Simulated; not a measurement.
The layers that confine heat around a phase-change memory cell, and thermal barrier coatings, want the lowest attainable thermal conductivity.

High-temperature limit of the Cahill–Pohl model. A layer 5 nm thick carries 1 GW/m².

- MgO (rock salt), cubic, space group Fm-3m (reference)
- CaO (rock salt), cubic, space group Fm-3m
- BaF2 (fluorite), cubic, space group Fm-3m
- SrCl2 (fluorite), cubic, space group Fm-3m
- CaF2 (fluorite), cubic, space group Fm-3m

Methods, by column: v_l, v_t, Young's modulus: PBE, elastic tensor, Hill average; volume per atom: PBE, relaxed cell; gap: PBE.

Runs started from generated cells: MgO (a cinnabar-type cell that relaxed to rock salt); CaF2 (fluorite). Spin–orbit coupling is left out unless named; it moves the gap of BaF2, SrCl2 by under 0.05 eV.

Model: κ_min = k_B n^(2/3)(v_l + 2v_t)/2.48 = 0.5567 (v_l + 2v_t)/V^(2/3); drop = flux × thickness/κ_min; relative value = κ_min/κ_min,ref.

Question: Without the table, which order in relative κ_min do you expect, lowest first?

Answer: SrCl2 (0.19 ± 0.0084), BaF2 (0.25 ± 0.011), CaF2 (0.50 ± 0.022), CaO (0.64 ± 0.028), MgO (1.00 ± 0.044). The ± follows from allowances picked for this note (v_l 5 %, v_t 5 %, volume per atom 4 %), carried to first order and added in quadrature, each row's own inputs moving alone; ≈ joins neighbours closer than their two ± added in quadrature. The numbers behind it:

```
crystal                     v_l (km/s)  v_t (km/s)  V (Å³/atom)  Young's modulus (GPa)  E_g (eV)  κ_min (W/(m·K))  temperature drop (K)  κ_min (relative)
--------------------------  ----------  ----------  -----------  ---------------------  --------  ---------------  --------------------  ----------------
MgO (rock salt), reference        9.36        5.80         9.62                    278      4.46            2.580                   1.9              1.00
CaO (rock salt)                   7.87        4.74        14.09                    180      3.66            1.656                   3.0              0.64
BaF2 (fluorite)                   4.24        2.24        20.31                   62.5      6.73            0.652                   7.7              0.25
SrCl2 (fluorite)                  4.12        2.09        29.09                   35.1      5.24            0.489                    10              0.19
CaF2 (fluorite)                   6.43        3.49        13.95                   97.6      7.14            1.288                   3.9              0.50
```

The steps for CaF2:

1. κ_min = 0.5567 × (6.43 + 2 × 3.49)/13.95^(2/3) = 1.288 W/(m·K)
2. temperature drop: 1 GW/m² × 5 nm/1.288 = 3.9 K
3. relative κ_min: 1.288/2.580 = 0.50

κ_min estimates the floor for disordered forms near or above the Debye temperature; it is no prediction for the crystal, which as a rule conducts more, and far more where bonds are stiff. Only crystals with gaps over 1.2 eV at this level were drawn, so that electrons carry little heat when undoped. Where several phases of a formula are at hand, those over 0.1 eV/atom above the lowest were not drawn (by r²SCAN where it compared them, else by the largest value; a layered or molecular lowest phase counts only with a dispersion term); other phases could lie lower still. Crystals of Pb, Bi, Tl or Hg, those whose gap spin–orbit coupling moves by over 0.3 eV, and those of Te, I or Sb with no such test at hand were not drawn. Values belong to the structures named, which need not be the stable ones; other polymorphs differ. Rows were sampled with a lean to familiar crystals, related or not, whatever their agreement with measurement; tables with many equal figures were not kept. Limits of the draw: no hydrogen; for moduli and speeds, an anisotropy index under 2.5, no layered crystals; no unfamiliar magnets, and cubic perovskites only if shown or known to be stable. As a rule kept out of such tables: 4f compounds, open-shell compounds run without a Hubbard term, cells found unstable in the tests at hand, cells close to a higher symmetry, and runs set to a pressure or over 12 % in volume from the crystal's fullest run.
